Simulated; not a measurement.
According to r²SCAN in a plane-wave PAW code, Zr in the hexagonal phase (P6/mmm; Zr on 1a, Zr on 2d) relaxes to a = 5.038 Å, c = 3.159 Å.

Electronic character: metallic (no gap). Gap from r²SCAN with spin–orbit coupling: none (metallic).

The bulk modulus is 97.1 GPa.

This is a known high-pressure phase of the composition, computed here at zero pressure and temperature. Symmetry was held in the r²SCAN relaxation; its stability against distortions is not shown here. The run is not spin-polarised. Axis ratios of metals converge slowly with the k-mesh, so a and c are less sure than the volume. Spin–orbit coupling is left out wherever it is not named.

Potentials: the earlier of the program's two PAW sets. The files were generated under PBE; for other functionals the program regenerates the frozen cores, and for LDA and PBEsol the local potential too.
